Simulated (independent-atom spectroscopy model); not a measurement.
# Angle-resolved photoemission from 1 nm TiSi₂ on Al₂O₃

Model calculation of the angle-resolved photoelectron peak ratio of a uniform film on a substrate, with effective attenuation lengths from TPP-2M inelastic mean free paths (nominal band gaps) corrected for elastic scattering by the single-scattering albedo, Dirac-Hartree-Slater cross sections, magic-angle geometry in the dipole approximation. Angles are from the surface normal. Film TiSi₂ (3.6 g/cm³) on Al₂O₃ (3.95 g/cm³), photon energy 1486.7 eV, peaks Ti 2p3/2 (film) and O 1s (substrate).

Attenuation lengths: 1.92 nm for the film peak in the film, 1.80 nm for the substrate peak in the film and 2.06 nm in the substrate.

The ratio is R = R∞·[1 − exp(−d/(L_f cos θ))]/exp(−d/(L_s cos θ)), with L_f and L_s the first two lengths and R∞ = 0.4868 the ratio of the bulk signals, which holds the third.

| emission angle (°) | film/substrate ratio |
| --- | --- |
| 0 | 0.344 |
| 10 | 0.351 |
| 20 | 0.374 |
| 30 | 0.417 |
| 40 | 0.496 |
| 45 | 0.556 |
| 50 | 0.641 |
| 55 | 0.765 |
